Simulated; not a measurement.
## LiNb2P2O10: field gradients at two levels of theory

Cell: a computed structure from the Materials Project (it need not be an observed phase).

Space group C2/m (No. 12); a = 9.5544, b = 9.2488, c = 4.1480 Å, β = 92.14°.

```csv
site,Wyckoff,site symmetry,x,y,z
Li,2a,2/m,0.0000,0.0000,0.0000
Nb,4i,m,0.7377,0.0000,0.2426
P,4h,2,0.5000,0.7469,0.5000
O6,8j,1,0.4061,0.8425,0.7046
O7,8j,1,0.5935,0.6483,0.7183
O8,4i,m,0.2469,0.0000,0.1940
```

One atom of each set is listed; the run and its k-mesh use a cell of 15 atoms with edges of 6.65, 6.65, 4.15 Å.

First run. All values are calculated (DFT, PBE, plane waves and PAW, scalar-relativistic, 420 eV cutoff, Γ-centred 5×5×8 k-points, Fermi–Dirac smearing 0.05 eV), not measured.

```tsv
site	V_zz (10²¹ V/m²)	η
Li	0.23	0.61
Nb	5.33	0.83
P	1.63	0.13
O6	10.10	0.09
O7	10.32	0.21
O8	1.12	0.41
```

Second run. The same atoms and settings, except that the functional is r2SCAN and the cutoff is 500 eV.

Question: What does the second run give?

Answer: 

```
site   V_zz     η  change of V_zz
  Li   0.24  0.63           +0.01
  Nb   5.92  0.68           +0.59
   P   1.61  0.14           -0.02
  O6  10.25  0.09           +0.15
  O7  10.44  0.21           +0.12
  O8   1.10  0.55           -0.02
```

The largest change of V_zz is on Nb, from 5.33 to 5.92. In per cent, |V_zz| changes by +11 on Nb, +1 on O (all sites that start above 2). Where |V_zz| stays above 0.1, η moves most on Nb, from 0.83 to 0.68.

The run finds no gap above 0.1 eV (a metal, or nearly one), so the gradients can move by 10 % or more with the k-mesh. Without spin–orbit coupling (the program notes it for Nb) the gradients can shift by some per cent, and by up to a factor of two, as the program warns. Semilocal functionals can leave a metal where correlation in the d or f shell opens a gap in the real compound, and that would change the values at and beside Nb. With these PAW files V_zz is typically within 2 to 3 % of all-electron values, but misses above 10 % occur on Li.
For the first run: The largest force is 0.5 eV/Å, so the atoms aren't at the calculated equilibrium and relaxing them would move these values.
For the second run: At this cell the r2SCAN pressure is -7 GPa, so with r2SCAN the cell would shrink if it were relaxed. The entry's cell may itself be off. The largest force is 0.7 eV/Å, so the atoms aren't at the calculated equilibrium and relaxing them would move these values.

Timing: of two timed runs behind this (inputs of 15 atoms), the shorter took 94 s of wall time and the longer 3.2 min, on one thread of Arm Neoverse V1. Launch command: `dft run input.yaml --threads 1 --pin off --max-ram 3072MiB --backend cpu --events-out ev --progress --plain --runs-dir out`. The hosts were shared, and the program was a development build.
